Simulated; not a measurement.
**Computed map of one atom of the cell: PbI2 (CdI2 type)**

PbI$_{2}$ (CdI2 type)

```xyz
3
Lattice="4.5593 0.0000 0.0000 -2.2796 3.9485 0.0000 0.0000 0.0000 6.9727" Properties=species:S:1:pos:R:3 pbc="T T T"
Pb     0.0000     0.0000     0.0000
I      0.0000     2.6323     1.8890
I      2.2796     1.3162     5.0836
```

Two-dimensional scan of atom 1 (Pb, nearest neighbour I at 3.240 Å; its periodic images, 4.6 Å or more away, move with it): u runs along (0.707, 0.707, 0.000), v along (0.000, 0.000, 1.000) (Cartesian). Cell and other atoms are fixed.

These are PBE-D3(BJ) (plane waves to 420 eV, PAW, scalar-relativistic) values and carry that method's errors. k mesh 7×7×4 (Γ-centred), Fermi-Dirac smearing 0.05 eV. Energies are smeared free energies. Compression counts positive. PbI2 was relaxed with its symmetry unable to fall. Spin-orbit coupling is left out, though I and Pb are heavy. The PAW data are the program's earlier set. The zero of ΔE is the undisplaced structure. Axes are in Å.

ΔE (eV/cell), with u across and v down:

```
v \ u   -0.490  -0.327  -0.163  0.000  0.163  0.327  0.490
------  ------  ------  ------  -----  -----  -----  -----
-0.490   0.968   0.770   0.649  0.606  0.656  0.831  1.188
-0.327   0.548   0.394   0.305  0.275  0.310  0.433  0.685
-0.163   0.301   0.165   0.093  0.069  0.095  0.184  0.366
0.000    0.238   0.094   0.021  0.000  0.021  0.094  0.238
0.163    0.366   0.184   0.095  0.069  0.093  0.165  0.301
0.327    0.685   0.433   0.310  0.275  0.305  0.394  0.548
0.490    1.188   0.831   0.656  0.606  0.649  0.770  0.968
```

P (GPa), with u across and v down:

```tsv
v \ u	-0.490	-0.327	-0.163	0.000	0.163	0.327	0.490
-0.490	3.47	2.50	1.88	1.66	1.90	2.70	4.17
-0.327	2.39	1.50	0.94	0.75	0.96	1.63	2.83
-0.163	1.76	0.89	0.37	0.19	0.37	0.95	1.97
0.000	1.62	0.71	0.17	0.00	0.17	0.71	1.62
0.163	1.97	0.95	0.37	0.19	0.37	0.89	1.76
0.327	2.83	1.63	0.96	0.75	0.94	1.50	2.39
0.490	4.17	2.70	1.90	1.66	1.88	2.50	3.47
```

Key numbers:

```
Quantity                                                                                                                                      Value
-----------------------------------------------------------------------------  --------------------------------------------------------------------
Principal force constants in the plane (five-point differences of the forces)                                                     1.6 and 5.2 eV/Å²
Softest direction at the centre                                                                                                             along u
Centre of the map                                                                                                                         a minimum
Lowest place on the grid                                                                                      u = 0.000 Å, v = 0.000 Å (0 meV/cell)
Highest place on the grid, met at several equal points                         u = 0.490 Å, v = -0.490 Å; u = -0.490 Å, v = 0.490 Å (1188 meV/cell)
```

(A displaced cell: forces are minus the slopes of the energy, force constants its curvatures, and phonons follow from these.)
